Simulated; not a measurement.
ZnO in space group Pm-3n (No. 223; Zn on 6c, O on 6d) at seven volumes, PBE in a plane-wave PAW code, scaled uniformly. One row is withheld.

```
V (Å³/atom)  P (GPa)  gap on the k-mesh (eV)
-----------  -------  ----------------------
13.732         12.12                    1.11
14.184          7.40                    1.10
14.637          3.41                    1.08
15.090          0.01                    1.05
15.542         -2.88                    1.03
15.995             ?                       ?
16.448         -7.41                    0.96
```

Q: Fit the shown pressures and predict the withheld one.

A: P = (3/2)B₀(x^(7/2) − x^(5/2))[1 + (3/4)(B′ − 4)(x − 1)] with x = (V₀/V)^(2/3). Least squares on the six rows gives V₀ = 15.091 Å³/atom, B₀ = 104 GPa, B′ = 4.43. At V = 15.995, x = 0.9620 and P = -5.32 GPa. The run itself gave -5.33 GPa.

Q: Do the same for the gap.

A: A parabola in y = ln(V/V₀) gives E_g = 1.05 + (-0.9)y + (-3)y² eV; at y = 0.0582 the fit, before its coefficients are rounded as here, gives 1.00 eV. The run gave 1.00 eV.

The start of the workflow was typed in or built on a structure type; neither database checked (COD, Materials Project) lists it. It is not the phase usual at ambient conditions (space group No. 186). The PBE relaxation kept the symmetry of its start; its stability against distortions is not shown here.

Potentials: the earlier of the program's two PAW sets.
